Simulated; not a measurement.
**InBiO2: competing structures**

Level of theory: DFT PBE, scalar-relativistic, plane waves, PAW. All cells share a 420 eV cutoff and Γ-centred k meshes spaced at most about 0.3 Å⁻¹ (about 0.25 or finer for metals, 2π included). No spin polarisation.

The zero of energy is the elements' standard structures at the same level (O₂ as a molecule); no fitted shifts are applied.

All energies are static (0 K, no zero-point motion). Larger cells and other orderings weren't all tried, so the list isn't exhaustive. For metals, differences of a few meV/atom aren't resolved. No dispersion correction is applied, so the spacing and binding between layers, chains or molecules are poorly described (P3m1, P4mm), and this can change margins and order among such cells. Spin–orbit coupling, which can matter for Bi, is left out. Kohn–Sham gaps at this level usually fall short of measured ones. The missing spin–orbit coupling can work the other way here.

Invented guesses were relaxed alike, and ends that match in structure were merged. ΔE counts from the first row. Coordination counts O atoms around Bi and In (those within 1.25 times the shortest such distance or 1.15 times the sum of covalent radii, 1.27 where that leaves under three). The ends were matched against large subsets of the Crystallography Open Database and the Materials Project, so a missing match doesn't prove that a structure is unreported.

```tsv
#	reached from	type and space group	atoms	Å³/atom	coordination	ΔE (meV/atom)	gap on mesh (eV)	in databases
1	CoAgO2 type (P6_3/mmc)	P6_3/mmc (No. 194)	8	17.4	In 6, Bi 2	0	0.00	no match
2	a cell proposed by chemical analogy	delafossite, R-3m (No. 166)	4	17.4	In 6, Bi 2	0	0.00	no match
3	AlAgS2 type (P3m1)	P3m1 (No. 156)	4	17.1	In 6, Bi 1	59	0.00	no match
4	a cell proposed by chemical analogy	P4mm (No. 99)	4	19.3	In 4, Bi 4	149	0.33	no match
```

The first two are tied within the noise. The first: Space group P6_3/mmc (No. 194), hexagonal, a = 3.390 Å, c = 13.962 Å. In has 6 O at 2.24 Å; around Bi lie 2 O at 2.40 Å; around O lie 3 In at 2.24 Å and 1 Bi at 2.40 Å. Its energy over the elements is −1.18 eV/atom. It lies below the elements, which doesn't yet make it stable against other compounds or structures. An observed structure of this formula, if there is one, may be missing.

```cif
data_structure
_symmetry_space_group_name_H-M 'P 1'
_symmetry_Int_Tables_number 1
_cell_length_a 3.3902
_cell_length_b 3.3902
_cell_length_c 13.9621
_cell_angle_alpha 90.000
_cell_angle_beta 90.000
_cell_angle_gamma 120.000
_cell_volume 138.98
loop_
_atom_site_label
_atom_site_type_symbol
_atom_site_fract_x
_atom_site_fract_y
_atom_site_fract_z
_atom_site_occupancy
In1 In 0.00000 0.00000 0.00000 1
In2 In 0.00000 0.00000 0.50000 1
Bi1 Bi 0.66667 0.33333 0.75000 1
Bi2 Bi 0.33333 0.66667 0.25000 1
O1 O 0.66667 0.33333 0.57832 1
O2 O 0.33333 0.66667 0.42168 1
O3 O 0.66667 0.33333 0.92168 1
O4 O 0.33333 0.66667 0.07832 1
```

The second: Space group R-3m (No. 166), trigonal, a = 3.390 Å, c = 20.943 Å. In is surrounded by 6 O at 2.24 Å; Bi has 2 O at 2.40 Å; O has 3 In at 2.24 Å and 1 Bi at 2.40 Å. Counting O atoms around Bi and In, the first and the second both have In 6, Bi 2. Cells relaxed within their symmetry can be saddle points.
